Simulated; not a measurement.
## Settings compared: SrIrO3

Run with:

```bash
dft run input.yaml --threads 1 --pin off --max-ram 2560MiB --backend cpu --events-out ev --progress --plain --runs-dir out
```

Input:

```yaml
crystal:
  lattice:
    - [3.810137, -0.051887, -0.008992]
    - [-0.051887, 3.871296, 0.002998]
    - [-0.008992, 0.002998, 3.876195]
  atoms:
    - { symbol: Sr, position: [0.972482, 0.967871, 0.051793] }
    - { symbol: Ir, position: [0.499874, 0.530279, 0.536811] }
    - { symbol: O, position: [0.520932, 0.500852, 0.96679] }
    - { symbol: O, position: [0.987075, 0.455219, 0.482143] }
    - { symbol: O, position: [0.535349, 0.010923, 0.472747] }
kpoints:
  mp_grid: { grid: [5, 5, 5], shift: [0.5, 0.5, 0.5] }
magnetization:
  spin_polarized: false
scf:
  occupations: { method: fermi_dirac, width: 0.0555 }
hamiltonian:
  pseudopotentials: { kind: paw }
  xc: pbe
basis:
  ecutwfc: 420
output:
  forces: true
  stress: true
  eigenvalues: true
  write_density: true
  write_potential: true
  elf: true
  volumetric_format: npy
```

Origin of the cell: a cell with some sites substituted, so it need not be a known compound.

Output of this run (shortened):

```
Pseudopotentials: kind: paw
Pseudopotential: Sr, paw, valence charge 10, recommended cutoff 420 eV (normal), Sr.paw
Pseudopotential: Ir, paw, valence charge 17, recommended cutoff 420 eV (normal), Ir.paw
Pseudopotential: O, paw, valence charge 6, recommended cutoff 420 eV (normal), O.paw
Functional definition: PBE
  exchange = pbe_x(kappa = kappa, mu = beta*pi^2/3)
  correlation = pbe_c(beta = beta)
Crystal: 5 atoms, lattice volume = 57.164 Å³
Basis set: ecut = 420 eV, 1127 PW (Γ), exchange–correlation on 54×54×54 points (8 copies of the dense FFT grid, shifted against one another)
Bands: 28, of which v1, the nominal top of the filled ones, is band 23 counted from 1 (22 counted from 0)
Symmetry: 1 space group operations
Space group: P1 (ITA 1), of the structure as read, at distance tolerance 3.9e-5 Å
[… 7 lines left out …]
Initial density: superposition of atomic densities (neutral atoms: chi_scale 0, normalization atom), corrected by the library's trained network
Functional: x = pbe(κ = 0.804, μ = 0.219515), c = pbe(β = 0.066725)
SCF iter   1: F=—  HF=-17179.850971 eV  Δρ=1.10e-2  dr2=3.25e-2
SCF iter   2: F=—  HF=-17179.847463 eV  Δρ=5.69e-3  dr2=9.43e-3  defer=1
SCF iter   3: F=—  HF=-17179.845643 eV  Δρ=1.24e-3  dr2=1.16e-3  defer=1
SCF iter   4: F=—  HF=-17179.845424 eV  Δρ=5.61e-4  dr2=3.54e-4  defer=1
SCF iter   5: F=—  HF=-17179.845340 eV  Δρ=1.72e-4  dr2=2.45e-5  defer=1
SCF iter   6: F=—  HF=-17179.845402 eV  Δρ=4.95e-5  dr2=1.65e-6  defer=3
SCF iter   7: F=—  HF=-17179.845402 eV  Δρ=1.52e-5  dr2=1.49e-7  defer=3
SCF iter   8: F=-17179.845402 eV  HF=-17179.845402 eV  Δρ=6.03e-6  dr2=2.03e-8
SCF 1 converged in 8 iterations: F = -17179.845402 eV  dr2 = 2.03e-8
SCF converged after 8 iterations
Free energy (F): -17179.845402 eV
Harris-Foulkes:  -17179.845402 eV  (|F-HF|=7.57e-10)
Internal energy: -17179.809976 eV  (E = F + TS)
E sigma→0 (E₀):  -17179.827689 eV
Entropy (-TS):   -0.035426 eV (-7.085 meV/atom)
Fermi energy:    15.204254 eV
--- Per-component energies (eV) ---
  E_band       = -216.012420
  E_kinetic    = 1412.994654
  E_local      = -3279.488094  (includes V_loc(G=0)·N_el)
  E_nonlocal   = 423.076419
  E_hartree    = 1180.081766
  E_xc         = -666.881091
  E_vxc        = -750.451245  (∫ρ·V_xc dr)
  E_paw        = -12394.775377  (= ΣΔE_a)
  E_vpaw       = -382.318993  (= ΣTr[D̂ρ^β])
  E_aug_tail   = 0.007500  (compensation charges beyond the density's cutoff)
  E_ewald      = -3854.825753
  E_smearing   = -0.035426  (= −TS)
  Σ components = -17179.845402   (vs F -17179.845402, Δ=0.00e0)
--- Forces (eV/Å), atoms counted from 1 ---
  atom   1  Sr     1.055927     0.850505    -0.774672
  atom   2  Ir    -2.305728    -2.355546   -10.968746
  atom   3  O      0.059815    -0.808180    11.282365
  atom   4  O      1.819515     0.526361     0.216397
  atom   5  O     -0.629486     1.786851     0.244659
  max |Σ_I F_I| component: 4.19e-5 eV/Å
--- Stress (GPa, compression-positive) ---
       32.954614       4.384676      -0.516423
        4.384675      31.099046      -5.359141
       -0.516424      -5.359136      60.120638
  P = ⅓ Tr σ = 41.3914 GPa (413.914 kbar)
```

The same input was run again with these changes:

1. `scf.algorithm` default → density_mixing
2. `scf.mixing.preconditioner` default → kerker
3. `scf.occupations.method` fermi_dirac → methfessel_paxton; `scf.occupations.width` 0.0555 → 0.005
4. `scf.occupations` { method: fermi_dirac, width: 0.0555 } → { method: fermi_dirac, width: 5.0 }; `scf.max_iter` default → 100

```tsv
run	end	SCF iterations	P (GPa)	max force component (eV/Å)	moment (μB)	ΔE(σ→0) (meV/atom)
base	converged	8	41.39	11.282	–	0
1	converged	8	41.39	11.282	–	0.00
2	converged	10	41.39	11.282	–	0.00
3	converged	10	41.30	11.265	–	0.56
4	converged	8	174.66	15.334	–	-65.97
```

Energies are compared only where functional, datasets, charge and starting cell are the same.

Not properties of the system: run 4 (a smearing of electronvolts).

Caveats of the base run: no moments, though an odd count or open d shells may carry them; no spin-orbit coupling, though heavy elements are present; the given cell is far from equilibrium, with atoms too close or a volume far off; the k mesh is coarse if the cell is a metal.

Run 4: wide smearing.

Time of the base run: 9.4 s on 1 thread of Intel(R) Xeon(R) Platinum 8488C (Sapphire Rapids), on a shared host, peak memory 0.46 GiB, from the program's own first density.
